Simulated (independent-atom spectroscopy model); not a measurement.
# X-ray reflectivity of TiSi₂ / MgO

Simulated: specular X-ray reflectivity by Parratt recursion with Névot-Croce roughness and Henke factors; no beam divergence or background; θ is the grazing angle of incidence, not 2θ. Photon energy 17479.3 eV; layers from the top.

| layer | density (g/cm³) | thickness (nm) | roughness of its top (nm) |
| --- | --- | --- | --- |
| TiSi₂ | 3.96 | 14.6 | 0.94 |
| MgO | 3.58 | substrate | 0.61 |

(θ (°), log₁₀ R): (0.080, -0.01), (0.110, -0.02), (0.140, -0.59), (0.170, -1.38), (0.200, -1.91), (0.230, -2.14), (0.260, -2.42), (0.290, -2.81), (0.320, -3.10), (0.350, -3.23), (0.380, -3.41), (0.410, -3.73), (0.440, -4.06), (0.470, -4.18), (0.500, -4.28), (0.530, -4.54), (0.560, -4.93), (0.590, -5.16), (0.620, -5.18), (0.650, -5.33), (0.680, -5.72), (0.710, -6.19), (0.740, -6.20), (0.770, -6.19), (0.800, -6.47), (0.830, -7.11), (0.860, -7.50), (0.890, -7.20), (0.920, -7.26), (0.950, -7.74)

The reflectivity stays below one half from 0.14° on. Away from its ends the grid shows 1 minimum deeper than 0.02 in log₁₀ R, and log₁₀ R is -7.7 at 0.95°.
